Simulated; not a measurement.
PbSe (rock salt, space group No. 225) under volume change, plane-wave PAW PBE, scaled uniformly.

| V (Å³/atom) | E − E(relaxed) (meV/atom) | P (GPa) | gap on the k-mesh (eV) |
|---|---|---|---|
| 27.337 | [?] | [?] | [?] |
| 28.238 | 17.7 | 3.32 | 0.23 |
| 29.139 | 4.2 | 1.53 | 0.34 |
| 30.041 | 0.0 | 0.01 | 0.43 |
| 30.942 | [?] | [?] | [?] |
| 31.843 | 14.1 | -2.39 | 0.59 |
| 32.744 | 30.2 | -3.32 | 0.65 |

Fill in the missing entries.


- 27.337, E − E(relaxed) (meV/atom): 42.2
- 27.337, P (GPa): 5.44
- 27.337, gap on the k-mesh (eV): 0.12
- 30.942, E − E(relaxed) (meV/atom): 3.7
- 30.942, P (GPa): -1.29
- 30.942, gap on the k-mesh (eV): 0.51

What does a third-order Birch–Murnaghan fit give for V₀, B₀ and B′?

V₀ = 30.04 Å³/atom, B₀ = 46.7 GPa, B′ = 4.4.

How does the gap respond to pressure near equilibrium?

dE_g/d ln V ≈ 2.9 eV, so dE_g/dP = −(dE_g/d ln V)/B₀ ≈ -63 meV/GPa (for the gap sampled on this mesh).

Space group Fm-3m (rock salt). The cell was relaxed with PBE under the symmetry of its start. Spin–orbit coupling is left out wherever it is not named.

Potentials: the later of the program's two PAW sets.
